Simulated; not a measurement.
Question: Te₂Ru in space group Pnnm (No. 58; Te on 4g, Ru on 2a) is relaxed with the unnamed program at the r²SCAN level (PAW). What lattice parameters of the conventional cell result?

Answer: a = 5.334 Å, b = 6.441 Å, c = 4.039 Å.

Question: Give the free coordinates with the occupied sites.

Answer: In one choice of origin and axes:

| atom | site | symmetry | x | y | z |
|---|---|---|---|---|---|
| Te | 4g | ..m | 0.2197 | 0.3671 | 0.0000 |
| Ru | 2a | ..2/m | 0.0000 | 0.0000 | 0.0000 |

Question: Is it a metal or does it have a gap at this level?

Answer: A gap of 0.52 eV, indirect.

The workflow started from a Materials Project entry (that database holds measured and hypothetical structures alike); the Crystallography Open Database files this formula in space group No. 58, but the cells were not matched. Its standing as an ambient phase is unchecked. The cell was relaxed with r²SCAN under the symmetry of its start; its stability against distortions is not shown here. No spin polarisation was allowed. Spin–orbit coupling is left out wherever it is not named.

Potentials: the earlier of the program's two PAW sets.
